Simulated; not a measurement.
# Ra₃Sn (antiAuCu3 structure)

Method: LDA, scalar-relativistic; no spin polarisation; PAW, 600 eV, Γ-centred 6×6×6 mesh, 0.05 eV Gaussian smearing; PAW files: the program's generated set soft_2.

```xyz
4
Lattice="5.6488 0.0000 0.0000 0.0000 5.6488 0.0000 0.0000 0.0000 5.6488" Properties=species:S:1:pos:R:3 pbc="T T T"
Ra    0.0000    2.8244    2.8244
Ra    2.8244    2.8244    0.0000
Ra    2.8244    0.0000    2.8244
Sn    0.0000    0.0000    0.0000
```

This is a trial structure made by placing the elements on a prototype's sites, so it needn't be the stable form.

The pressure at this geometry is -0.8 GPa.

Question: Which orbitals carry the states at the Fermi level, and how many states are there?

Answer: Within 0.1 eV of it: Sn 5p 49 %, Ra 7s 47 % (shares among the projected shells, which hold 60 % of the states there; no valence p shell of Ra is among them). The density of states at the Fermi level is about 2.5 states/eV per cell, averaged over 0.3 eV.

Density of states (tetrahedra, averaged over 0.5 eV; states/eV per cell of 4 atoms; energy in eV from the Fermi level; projections on Löwdin-orthogonalised atomic orbitals, summed over sites):

```tsv
E	total	Sn 5p	Ra 7s	Sn 5s	Ra 6p	Ra 6s
-6.60	0.7	0.0	0.1	0.5	0.0	0.0
-6.10	3.3	0.0	0.3	2.9	0.1	0.0
-5.60	0.0	0.0	0.0	0.0	0.0	0.0
-5.10	0.0	0.0	0.0	0.0	0.0	0.0
-4.60	0.0	0.0	0.0	0.0	0.0	0.0
-4.10	0.0	0.0	0.0	0.0	0.0	0.0
-3.60	0.0	0.0	0.0	0.0	0.0	0.0
-3.10	0.0	0.0	0.0	0.0	0.0	0.0
-2.60	0.1	0.0	0.0	0.0	0.0	0.0
-2.10	2.6	0.9	1.1	0.1	0.1	0.1
-1.60	1.4	0.6	0.6	0.0	0.1	0.0
-1.10	4.4	2.5	1.1	0.0	0.1	0.0
-0.60	5.6	3.3	0.7	0.0	0.1	0.0
-0.10	2.5	0.8	0.6	0.0	0.0	0.0
0.40	4.3	0.4	1.1	0.0	0.0	0.0
0.90	4.4	0.4	0.8	0.0	0.0	0.0
1.40	4.3	0.2	0.4	0.1	0.0	0.0
1.90	6.5	0.1	0.3	0.0	0.0	0.0
2.40	4.4	0.2	0.5	0.1	0.0	0.0
```

These numbers lack spin–orbit coupling.

Timing: the LDA single point behind this (4 atoms in its input) took 34 s of wall time on 4 threads (processor not recorded). The program was a development build.
